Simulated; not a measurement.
**RaGe3 in the AuCu3-type structure**

Computed with an electronic-structure code (plane waves, PAW, 600 eV cutoff): PBE, scalar-relativistic, no spin polarisation, 8×8×8 k-mesh, Gaussian smearing of 0.05 eV. The datasets are the program's generated set soft_2.

```
CELL_PARAMETERS angstrom
4.75505 0.00000 0.00000
0.00000 4.75505 0.00000
0.00000 0.00000 4.75505
ATOMIC_POSITIONS crystal
Ra 0.00000 0.00000 0.00000
Ge 0.00000 0.50000 0.50000
Ge 0.50000 0.50000 0.00000
Ge 0.50000 0.00000 0.50000
```

This is a trial structure made by placing the elements on a prototype's sites, so it needn't be the stable form.

The cell has space group Pm-3m (read at 0.01 Å). In it the stress is 0.03, 0.03, 0.03, 0.00, 0.00, 0.00 GPa and the largest force component 0.000 eV/Å. Each change below starts from this cell, without further relaxation. Stress is in GPa, positive in compression, in the order xx, yy, zz, yz, xz, xy; energies are counted from the cell above and are free energies with the smearing's entropy, which match forces and stress in a metal.

Q: What happens when atom 4 (Ge) is moved by 0.02 Å along y?

A: The energy changes by -0.9 meV per cell, and the force on it along the shift is 0.086 eV/Å (−F/u = -4.31 eV/Å²). Stress: 0.03, 0.03, 0.03, 0.00, 0.00, 0.00.
| atom | Fx (eV/Å) | Fy | Fz |
| --- | --- | --- | --- |
| Ra1 | 0.000 | -0.014 | 0.000 |
| Ge2 | 0.000 | -0.036 | 0.000 |
| Ge3 | 0.000 | -0.036 | 0.000 |
| Ge4 | 0.000 | 0.086 | 0.000 |

Q: One atom was moved along a Cartesian axis, and these forces appeared. Which atom, and about how far?
| atom | Fx (eV/Å) | Fy | Fz |
| --- | --- | --- | --- |
| Ra1 | 0.000 | 0.000 | 0.278 |
| Ge2 | 0.000 | 0.000 | -0.151 |
| Ge3 | 0.000 | 0.000 | -0.144 |
| Ge4 | 0.000 | 0.000 | 0.017 |

A: Atom 2 (Ge) is moved by 0.08 Å along z; the energy changes by 6.0 meV per cell.

Q: What stress follows from an engineering strain of 1 % in yy, atoms carried along?

A: -0.21, -0.73, -0.21, 0.00, 0.00, 0.00 GPa; the energy changes by 2.4 meV per cell.
The change of the stress over the strain gives a clamped-atom stiffness of about 76 GPa for this component, a secant value that lies under the elastic constant in tension and over it in compression, by several per cent for each per cent of strain.
In a harmonic crystal the energy would rise by V(½Cε² − σ₀ε), with σ₀ the stress of the unstrained cell, = 2.4 meV, which matches.

Q: What stress follows from an engineering strain of 1 % in yz, atoms carried along?

A: 0.02, 0.03, 0.03, -0.29, 0.00, 0.00 GPa; the energy changes by 1.0 meV per cell.
The change of the stress over the strain gives a clamped-atom stiffness of about 29 GPa for this component.

Q: All atoms and the cell are disturbed at random:
```xyz
4
Lattice="4.7655 -0.0327 -0.0344 -0.0327 4.6833 -0.0493 -0.0344 -0.0493 4.8021" Properties=species:S:1:pos:R:3 pbc="T T T"
Ra    0.1039    0.1336    0.0461
Ge    0.0238    2.5223    2.3935
Ge    2.2507    2.1048    0.0205
Ge    2.3200   -0.1595    2.2583
```
Give the energy change, the stress and the forces.

A: 330.6 meV per cell; stress 2.47, 2.72, 0.33, 0.41, 1.06, 2.42 GPa.
```tsv
atom	Fx (eV/Å)	Fy	Fz
Ra1	-1.642	-1.119	-0.697
Ge2	0.330	0.109	-0.028
Ge3	0.912	1.446	0.345
Ge4	0.400	-0.436	0.379
```

Q: All atoms and the cell are disturbed at random:
```
CELL_PARAMETERS angstrom
4.72205 0.00102 -0.05417
0.00102 4.80105 0.04451
-0.05417 0.04451 4.76233
ATOMIC_POSITIONS crystal
Ra 0.99765 0.99589 0.99988
Ge 0.00366 0.49976 0.49540
Ge 0.49671 0.49643 0.00035
Ge 0.50198 0.00792 0.50437
```
Give the energy change, the stress and the forces.

A: 7.2 meV per cell; stress 0.34, -0.54, -0.08, -0.52, 0.72, 0.01 GPa.
```
atom  Fx (eV/Å)      Fy      Fz
 Ra1      0.050   0.036   0.009
 Ge2      0.092  -0.146   0.045
 Ge3     -0.040  -0.104   0.013
 Ge4     -0.101   0.214  -0.066
```

For elements this heavy, spin–orbit coupling would shift levels and gaps; it isn't included here.

Run times: 7 timed runs behind this (PBE single point; inputs of 4 atoms) took 22 s to 2.1 min of wall time each (median 40 s), on 2 threads (processor not recorded). The program was a development build.
